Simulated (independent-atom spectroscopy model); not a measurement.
X-ray reflectivity of WSe₂ / InSb / CeO₂ / SrTiO₃

Calculated: specular X-ray reflectivity by Parratt recursion with Névot-Croce roughness and Henke factors; no beam divergence or background; θ is the grazing angle of incidence, not 2θ. Photon energy 8047.8 eV; layers from the top.

| layer | density (g/cm³) | thickness (nm) | roughness of its top (nm) |
| --- | --- | --- | --- |
| WSe₂ | 8.93 | 5.22 | 0.3 |
| InSb | 4.92 | 31.6 | 0.53 |
| CeO₂ | 6.8 | 15 | 0.79 |
| SrTiO₃ | 5.12 | substrate | 0.24 |

(θ (°), log₁₀ R): (0.070, -0.01), (0.090, -0.01), (0.110, -0.02), (0.130, -0.02), (0.150, -0.03), (0.170, -0.03), (0.190, -0.04), (0.210, -0.04), (0.230, -0.05), (0.250, -0.06), (0.270, -0.08), (0.290, -0.13), (0.310, -0.25), (0.330, -0.28), (0.350, -0.51), (0.370, -0.51), (0.390, -0.51), (0.410, -0.73), (0.430, -0.82), (0.450, -0.83), (0.470, -0.89), (0.490, -0.96), (0.510, -1.11), (0.530, -1.28), (0.550, -1.27), (0.570, -1.24), (0.590, -1.37), (0.610, -1.62), (0.630, -1.70), (0.650, -1.69), (0.670, -1.77), (0.690, -1.89), (0.710, -1.99), (0.730, -2.15), (0.750, -2.37), (0.770, -2.40), (0.790, -2.31), (0.810, -2.42), (0.830, -2.82), (0.850, -3.08)

The reflectivity stays below one half from 0.35° on. Away from its ends the grid shows 2 minima deeper than 0.02 in log₁₀ R, and log₁₀ R is -3.1 at 0.85°.
